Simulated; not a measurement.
A structure of ScF3 relaxed with PBEsol (plane waves to 420 eV, PAW, scalar-relativistic); single points at other levels follow on the same geometry (PAW; HSE06 at 420 eV on a 6×6×6 k-mesh; no spin-orbit coupling). Space group Pm-3m (No. 221).

```cif
data_F3Sc
_chemical_formula_sum 'Sc1 F3'
_space_group_name_H-M_alt 'P 1'
_space_group_IT_number 1
_cell_length_a 4.02045
_cell_length_b 4.02045
_cell_length_c 4.02045
_cell_angle_alpha 90.000
_cell_angle_beta 90.000
_cell_angle_gamma 90.000
loop_
_space_group_symop_operation_xyz
  'x, y, z'
loop_
_atom_site_label
_atom_site_type_symbol
_atom_site_fract_x
_atom_site_fract_y
_atom_site_fract_z
_atom_site_occupancy
Sc1 Sc 0.00000 0.00000 0.00000 1
F1 F 0.00000 0.00000 0.50000 1
F2 F 0.50000 0.00000 0.00000 1
F3 F 0.00000 0.50000 0.00000 1
```

```json
[
 {"level": "PBEsol", "gap (eV)": "6.26", "kind": "indirect", "conduction minimum": "Γ"},
 {"level": "HSE06", "gap (eV)": "?", "kind": "–", "conduction minimum": "?"}
]
```

Q: Complete the blanks.

A: 
- HSE06, gap (eV): 8.84
- HSE06, conduction minimum: Γ

HSE06 gaps come from a coarse mesh plus a few chosen points, so they may be too large. No spin polarisation in the result.

It was reached from a disturbed copy of a Pm-3m (No. 221) cell (ReO3 type), against which it lies under 1 meV/atom.
